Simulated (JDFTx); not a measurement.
ZrH2(110) slab cut from bulk ZrH2 (space group I4/mmm, indices of the conventional cell, lattice of the Materials Project entry mp-24286, not re-optimised): 11 atoms in 7 planes, a 1x1 cell of 11.01 Å² (|a| = 3.331, |b| = 3.331 Å), 7.1 Å between the outermost planes, H outermost, slab composition Zr3H8, cell height 23.5 Å, 6×6×1 k mesh, Fermi smearing 0.01 Ha, no spin polarisation. Whether this polymorph is the ambient one wasn't checked. Neither spin polarisation nor a larger cell was tried.

Profiles through the double layer of this slab, charged, in linear PCM (GLSSA13), water, 1 M KF; PBE, GBRV ultrasoft potentials, plane waves to 20/100 Ha, JDFTx (a modified build). z is the height above the outermost atoms, φ the plane-averaged electrostatic potential energy of an electron (zero in the bulk liquid), ρ_b the bound charge of solvent and ions, s the cavity shape function (0 in the solid, 1 in the liquid).

| z (Å) | n (e/Å³) | s | φ (eV) | ρ_b (10⁻³ e/Å³) |
|---|---|---|---|---|
| 0.93 | 0.0332 | 0.00 | -0.083 | 0.09 |
| 1.40 | 0.0084 | 0.04 | 0.058 | 5.47 |
| 1.87 | 0.0022 | 0.60 | 0.031 | 3.08 |
| 2.34 | 0.0006 | 0.99 | 0.026 | 0.71 |
| 2.81 | 0.0002 | 1.00 | 0.023 | 0.20 |
| 3.28 | 0.0000 | 1.00 | 0.019 | 0.06 |
| 3.75 | 0.0000 | 1.00 | 0.017 | 0.03 |
| 4.22 | 0.0000 | 1.00 | 0.014 | 0.01 |
| 4.69 | 0.0000 | 1.00 | 0.012 | 0.01 |
| 5.16 | 0.0000 | 1.00 | 0.011 | 0.01 |
| 5.63 | 0.0000 | 1.00 | 0.009 | 0.01 |
| 6.10 | 0.0000 | 1.00 | 0.008 | 0.00 |
| 6.57 | 0.0000 | 1.00 | 0.007 | 0.00 |
| 7.04 | 0.0000 | 1.00 | 0.006 | 0.00 |
| 7.51 | 0.0000 | 1.00 | 0.005 | 0.00 |
| 7.98 | 0.0000 | 1.00 | 0.004 | 0.00 |

Problem. Is the electrode positively or negatively charged, and roughly by how much?

Solution. Negatively: σ = -7.3 μC/cm² per face. The liquid's bound charge is of the opposite sign overall, and far from the surface φ decays with the screening length (3.0 Å).
